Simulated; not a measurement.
**AlCo3 and its competing phases**

The calculation used an electronic-structure code, DFT PBE, scalar-relativistic, plane waves, PAW. Settings: cutoff 420 eV, Γ-centred meshes spaced at most about 0.3 Å⁻¹, and about 0.25 Å⁻¹ or finer for metals (2π included), Gaussian smearing. Spin is collinear in cells that carry moments; the others ran without spin or lost their moments.

The zero of energy is the elements' standard structures at the same level; no fitted shifts are applied.

All energies are static (0 K, no zero-point motion). The magnetic state reached may not be the lowest.

The competitors are the elements and 6 reference phases of this chemical system (from databases or known types: Al3Co, Al5Co2, Al9Co2, AlCo, AlCo3, AlCo4), relaxed at the same level; some compounds that the Crystallography Open Database lists (Al13Co4) aren't among them, so the margin is a lower bound.

The candidate was reached from: random cell.

```cif
data_structure
_symmetry_space_group_name_H-M 'Im-3m'
_symmetry_Int_Tables_number 229
_cell_length_a 4.7432
_cell_length_b 4.7432
_cell_length_c 4.7432
_cell_angle_alpha 90.000
_cell_angle_beta 90.000
_cell_angle_gamma 90.000
_cell_volume 106.72
loop_
_atom_site_label
_atom_site_type_symbol
_atom_site_symmetry_multiplicity
_atom_site_Wyckoff_symbol
_atom_site_fract_x
_atom_site_fract_y
_atom_site_fract_z
_atom_site_occupancy
Al1 Al 2 a 0.00000 0.00000 0.00000 1
Co1 Co 6 b 0.50000 0.00000 0.00000 1
```

The lowest competing mixture at this composition:

| phase | space group | source | share of atoms | ΔE_f (eV/atom) |
| --- | --- | --- | --- | --- |
| Co | - | element | 0.5000 | -0.0005 |
| AlCo | Pm-3m (No. 221) | Materials Project | 0.5000 | -0.592 |

The lowest database cell of Co (-0.0005) lies slightly below the reference, hence the non-zero entry.

Question: What are the hull's energy here, the candidate's formation energy and its margin?

Answer: The hull lies at -0.296 eV/atom, the weighted sum of the last column. The candidate has 0.536 eV/atom, which is at least 0.83 eV/atom above it. The candidate matches no cell in the subsets of the Crystallography Open Database and the Materials Project at hand. The margin is far too high for a likely synthesis. It carries parallel moments up to 1.5 μB.
